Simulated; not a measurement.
TiGeN$_{4}$Si:
```
CELL_PARAMETERS angstrom
      2.98374     0.00000     0.00000
     -1.49187     2.58400     0.00000
      0.00000     0.00000    40.00000
ATOMIC_POSITIONS crystal
  N  0.66667 0.33333 0.41406
  Si 0.00000 0.00000 0.42593
  N  0.00000 0.00000 0.46940
  Ti 0.33333 0.66667 0.49709
  N  0.66667 0.33333 0.52440
  Ge 0.66667 0.33333 0.57064
  N  0.00000 0.00000 0.58594
```
The layer is periodic in x and y and isolated along z.

In-plane strain on the r²SCAN+D4-relaxed layer, atoms relaxed; the unnamed program at the r²SCAN+D4 level (PAW). Band edges on the k-mesh, from the upper vacuum level. Strained cells keep their symmetry and size, so buckling under compression is not allowed; words on stability below refer to the unstrained layer.

| strain x / y (%) | ΔE (meV/atom) | tension xx (N/m) | tension yy (N/m) | thickness (Å) | VBM (eV) | CBM (eV) |
|---|---|---|---|---|---|---|
| -2 / -2 | 17.7 | -13.43 | -13.43 | 6.95 | -6.45 | -5.54 |
| -1 / 0 | 1.7 | -4.98 | -1.35 | 6.89 | -6.39 | -5.40 |
| 0 / 0 | 0.0 | 0.00 | 0.00 | 6.88 | -6.42 | -5.37 |
| 1 / 0 | … | … | … | … | … | … |
| 2 / 2 | … | … | … | … | … | … |
| 4 / 4 | 62.0 | 20.69 | 20.69 | 6.74 | -6.44 | -5.21 |

**Question.** What belongs in the gaps?

**Answer.** 
- 1 / 0, ΔE (meV/atom): 1.6
- 1 / 0, tension xx (N/m): 4.70
- 1 / 0, tension yy (N/m): 1.32
- 1 / 0, thickness (Å): 6.86
- 1 / 0, VBM (eV): -6.39
- 1 / 0, CBM (eV): -5.34
- 2 / 2, ΔE (meV/atom): 16.2
- 2 / 2, tension xx (N/m): 11.31
- 2 / 2, tension yy (N/m): 11.31
- 2 / 2, thickness (Å): 6.81
- 2 / 2, VBM (eV): -6.42
- 2 / 2, CBM (eV): -5.26

Space group P3m1 (Janus MA2Z4-type). The layer was typed in or built on a layer type; whether it exists free-standing was not checked. The r²SCAN+D4 relaxation kept the symmetry of its start; whether a distortion lowers the energy is not shown. No spin polarisation was allowed. Spin–orbit coupling is left out wherever it is not named.

Potentials: the later of the program's two PAW sets.
